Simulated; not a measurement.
Input:

Relaxed Mg$_{2}$Ge (anti-fluorite):

```
Mg2Ge
1.0
    0.00000     3.18361     3.18361
    3.18361     0.00000     3.18361
    3.18361     3.18361     0.00000
Ge Mg
1 2
Direct
  0.00000   0.00000   0.00000
  0.25000   0.25000   0.25000
  0.75000   0.75000   0.75000
```

In each cell atom 3 (Mg, nearest neighbour Ge at 2.757 Å; its periodic images, 4.5 Å or more away, move with it) moves by s·(0.000, 0.000, 1.000) (along Cartesian z), the rest being held.

These are r2SCAN (plane waves to 500 eV, PAW, scalar-relativistic) values and carry that method's errors. k mesh 7×7×7 (Γ-centred), Fermi-Dirac smearing 0.05 eV. E stands for the smeared free energy. As the smearing reaches across the gap at some points, energies and forces of such displacements shift with the k mesh and the smearing. Mg2Ge was relaxed with its symmetry unable to fall. ΔE is measured from the undisplaced structure.

The scan covers s from -0.550 to 0.550 Å in 11 points.

### Question
Is this a single well or a double well?

### Answer
A single well with its minimum at or next to zero displacement.

### Question
Is the energy the same for equal positive and negative displacements?

### Answer
Even: the same for both signs. With its periodic images moving along, the atom's site symmetry in this cell is -43m.

### Question
What is the force constant k = d²E/ds² of this move at s = 0?

### Answer
4.36 eV/Å².

(A displaced cell: forces are minus the slopes of the energy, force constants its curvatures, and phonons follow from these.)
